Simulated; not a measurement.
Method: DFT, r2SCAN, PAW with the program's default frozen-core files, scalar-relativistic.

Fixed geometries (conventional cell, sites, source; prototypes and MP cells may be hypothetical) and settings:

ScGe: Cmcm, a = 4.01 Å, b = 10.10 Å, c = 3.77 Å, α = 90.00°, β = 90.00°, γ = 90.00°; Sc 4c (0.000 0.137 0.750), Ge 4c (0.000 0.410 0.750); MP-relaxed cell mp-9970; 9×9×9 k mesh, smearing 0.05 eV, no spin
ScCd: Pm-3m, a = 3.53 Å, b = 3.53 Å, c = 3.53 Å, α = 90.00°, β = 90.00°, γ = 90.00°; Sc 1b (0.500 0.500 0.500), Cd 1a (0.000 0.000 0.000); MP-relaxed cell mp-1211; 9×9×9 k mesh, smearing 0.05 eV, no spin
ScCu: Pm-3m, a = 3.24 Å, b = 3.24 Å, c = 3.24 Å, α = 90.00°, β = 90.00°, γ = 90.00°; Sc 1b (0.500 0.500 0.500), Cu 1a (0.000 0.000 0.000); MP-relaxed cell mp-1169; 13×13×13 k mesh, smearing 0.05 eV, no spin
MgSc: Pm-3m, a = 3.60 Å, b = 3.60 Å, c = 3.60 Å, α = 90.00°, β = 90.00°, γ = 90.00°; Mg 1a (0.000 0.000 0.000), Sc 1b (0.500 0.500 0.500); MP-relaxed cell mp-1174; 11×11×11 k mesh, smearing 0.03 eV, no spin
ScAu: Pm-3m, a = 3.39 Å, b = 3.39 Å, c = 3.39 Å, α = 90.00°, β = 90.00°, γ = 90.00°; Sc 1b (0.500 0.500 0.500), Au 1a (0.000 0.000 0.000); MP-relaxed cell mp-11256; 12×12×12 k mesh, smearing 0.08 eV, no spin
ScZn: Pm-3m, a = 3.33 Å, b = 3.33 Å, c = 3.33 Å, α = 90.00°, β = 90.00°, γ = 90.00°; Sc 1a (0.000 0.000 0.000), Zn 1b (0.500 0.500 0.500); MP-relaxed cell mp-11566; 12×12×12 k mesh, smearing 0.08 eV, no spin
ScGa: Cmcm, a = 4.07 Å, b = 10.18 Å, c = 3.86 Å, α = 90.00°, β = 90.00°, γ = 90.00°; Sc 4c (0.500 0.362 0.250), Ga 4c (0.500 0.081 0.250); MP-relaxed cell mp-11411; 9×9×9 k mesh, smearing 0.05 eV, no spin

Semilocal functionals give too small gaps and can close them; gaps under 0.4 eV may also close off the mesh.

No spin–orbit coupling, which matters for the heavy atoms here.

The table gives the Bader charge on Sc.

| compound | charge | gap |
| --- | --- | --- |
| ScGe (Cmcm) | +1.48 e | none |
| ScCd (Pm-3m) | +1.44 e | none |
| ScCu (Pm-3m) | +1.49 e | none |
| MgSc (Pm-3m) | ? | none |
| ScAu (Pm-3m) | ? | none |
| ScZn (Pm-3m) | +1.45 e | none |
| ScGa (Cmcm) | +1.50 e | none |

Question: Fill in "charge" for the row "MgSc (Pm-3m)".

Answer: +0.94 e.

Question: Fill in "charge" for the row "ScAu (Pm-3m)".

Answer: +1.66 e.

Run times: 7 timed runs behind this (inputs of 2 to 4 atoms) needed 6.9 to 80 s of wall time each (median 21 s), on one thread of Arm Neoverse N1 (where recorded). Some hosts were shared with other jobs. The program was a development build.
